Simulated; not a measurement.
MoH$_{2}$:
```xyz
3
Lattice="2.7594 0.0000 0.0000 -1.3797 2.3898 0.0000 0.0000 0.0000 31.0000" Properties=species:S:1:pos:R:3 pbc="T T F"
H      0.0000     1.5932    14.3826
Mo     0.0000     0.0000    15.5000
H      1.3797     0.7966    16.6174
```
The layer is periodic in x and y and isolated along z.

Relaxed with PBE. Special points in fractions of this cell's reciprocal vectors: Γ (0.000, 0.000, 0.000); M (0.500, 0.000, 0.000); K (0.333, 0.333, 0.000).

Problem. List the band energies nearest the Fermi level at these points for the unnamed program at the PBE level (PAW).

Solution. In eV from the Fermi level; about four levels below and three above (degenerate sets whole), none deeper than 8.9 eV; points with the same levels are listed once.

```json
[
 {"k": "Γ", "below": "-4.58 -2.84 -0.97 -0.97", "above": "1.93 1.93 4.30 4.30"},
 {"k": "M", "below": "-7.05 -3.86 -3.03", "above": "0.06 0.80 4.09"},
 {"k": "K", "below": "-5.26 -5.26 -1.55 -1.55", "above": "0.56 4.75 4.75"}
]
```

Space group P-3m1 (1T). The layer was typed in or built on a layer type; whether it exists free-standing was not checked. The cell was relaxed with PBE under the symmetry of its start; its stability against distortions is not shown here. No spin polarisation was allowed. Spin–orbit coupling is left out wherever it is not named.

Potentials: the later of the program's two PAW sets.
